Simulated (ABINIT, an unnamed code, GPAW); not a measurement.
CuCl2: programs and potentials compared

```
Cu Cl
1.0
     4.52065    0.00000    0.00000
     0.00000    4.52065    0.00000
     0.00000    0.00000    4.31771
Cu Cl
1 2
Direct
  0.00000 0.00000 0.00000
  0.00000 0.50000 0.00000
  0.50000 0.00000 0.00000
```

Measurements of this composition are mostly on another form, of space group No. 12.

Alike in all runs: task single point; functional PBEsol; k mesh 6 × 6 × 6; occupations fermi-dirac, width 0.05 eV; no spin polarisation; no spin-orbit coupling. Pressure is positive in compression and, in plane waves, holds the error of the finite cutoff, which the unnamed code's Pulay term estimates and takes out.

| program and potentials | plane-wave cutoff (eV) | notes | band gap (eV) | pressure (GPa) |
| --- | --- | --- | --- | --- |
| unnamed code, unnamed-code PAW | 420 | potentials made for PBE, which the unnamed code adapts in part; 11 valence electrons an atom on average | no gap | -1.63 |
| ABINIT, PseudoDojo NC SR PBEsol v0.4.1 standard | 1252 | 11 valence electrons an atom on average | ? | ? |
| GPAW, PAW data sets generated for this functional | 600 | 8.33 valence electrons an atom on average; this data set often lies off other programs | no gap | -1.29 |

Question: Estimate from the other rows what the run with ABINIT, PseudoDojo NC SR PBEsol v0.4.1 standard gave.

Answer: No band gap; pressure -1.66 GPa. The other rows, which needn't bracket it: pressure -1.63 to -1.29.

Wall time with 3 atoms in the input: PBEsol single point in the unnamed code, 3.7 s on one thread of Intel Xeon at 2.3 GHz. Time covers all that its run computed. The hosts were shared, so the times are rough. The unnamed code was a development build.
